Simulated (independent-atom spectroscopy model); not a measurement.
## Electron backscattering and penetration of SmYCo₁₇

Material: SmYCo₁₇, density 8.58 g/cm³ (from a DFT-relaxed cell). Monte Carlo simulation with 6000 electron tracks, free-atom Dirac elastic cross sections and the Joy-Luo stopping power; no straggling, secondaries or channelling.

Input settings:

```yaml
task: "sem"
elements: ["Sm", "Y", "Co"]
counts: [1, 1, 17]
density: 8.58   # g/cm^3
beam_energy: [5, 25, 50]   # keV
tilt: 0   # deg
```

Beam tilt 0° from the normal.

```
beam (keV)  backscatter coefficient  mean exit energy / beam energy  depth holding 99 % of tracks (nm)  median deposition depth (nm)  radius holding 90 % of exits (nm)
         5                     0.30                            0.69                                110                            36                                 61
        25                     0.31                            0.70                               1500                           480                                880
        50                     0.30                            0.69                               5000                          1500                               2900
```

Run: 2.9 s of CPU time on 1 thread of Intel(R) Xeon(R) Processor @ 2.60GHz (shared host), peak memory 0.87 GiB.
